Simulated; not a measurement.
Relaxed MoP (WC type, space group P-6m2):

```
MoP
1.0
    3.23497     0.00000     0.00000
   -1.61748     2.80157     0.00000
    0.00000     0.00000     3.18157
Mo P
1 1
Cartesian
  0.00000   0.00000   0.00000
  1.61748   0.93386   1.59078
```

In each cell atom 1 (Mo, nearest neighbour P at 2.453 Å; its periodic images, 3.2 Å or more away, move with it) moves by s·(0.577, 0.577, 0.577) (along Cartesian [111]), the rest being held.

Calculation: r2SCAN (plane waves to 500 eV, PAW, scalar-relativistic). k mesh 13×13×12 (Γ-centred), Fermi-Dirac smearing 0.05 eV. Energies are smeared free energies. Left out: 3 of 11 points, with atoms too close for the PAW data. With partly filled bands, energies and forces of such displacements shift with the k mesh and the smearing. MoP is run without spin polarisation. MoP was relaxed with its symmetry unable to fall. ΔE is measured from the undisplaced structure. The last digit holds for this mesh only.

| s (Å) | ΔE (meV/cell) |
|---|---|
| -0.592 | 2372.6 |
| -0.444 | 1343.8 |
| -0.296 | 602.2 |
| -0.148 | 150.9 |
| 0.000 | 0.0 |
| 0.148 | 158.9 |
| 0.296 | withheld |
| 0.444 | 1649.4 |

Q: Fit a polynomial form (powers 2, 3, 4) to the given rows and predict ΔE at s = 0.296.

A: Least squares on the 7 given rows: ΔE = (7281)·s² + (1762)·s³ + (1528)·s⁴, in meV/cell with s in Å; root-mean-square residual 3.34 meV/cell. At 0.296 the fit gives 695.4 meV/cell; the calculation gives 675.9 meV/cell, so the interpolation is off by 19.5 (+2.9 %). The quadratic term alone would give 637.9 meV/cell.

(A displaced cell: forces are minus the slopes of the energy, force constants its curvatures, and phonons follow from these.)
